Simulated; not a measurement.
A starting guess for Nb:

```xyz
1
Lattice="-1.6500 1.6500 1.6500 1.6500 -1.6500 1.6500 1.6500 1.6500 -1.6500" Properties=species:S:1:pos:R:3 pbc="T T T"
Nb     0.0000     0.0000     0.0000
```

Question: What pressure does PBE+D3(BJ) in a plane-wave PAW code find here?

Answer: -5.1 GPa.

Question: Cell and atoms are relaxed under the start's symmetry. What changes?

Answer: The volume shrinks by 3.0 % and the energy changes by -9 meV/atom; space group Im-3m. Structure at the end of this first relaxation, on a 14×14×14 k-mesh:
```xyz
1
Lattice="-1.6334 1.6334 1.6334 1.6334 -1.6334 1.6334 1.6334 1.6334 -1.6334" Properties=species:S:1:pos:R:3 pbc="T T T"
Nb     0.0000     0.0000     0.0000
```

Symmetry was held in the PBE+D3(BJ) relaxation. No spin polarisation was allowed. The pairwise dispersion correction was not fitted to metals.

Potentials: the later of the program's two PAW sets.
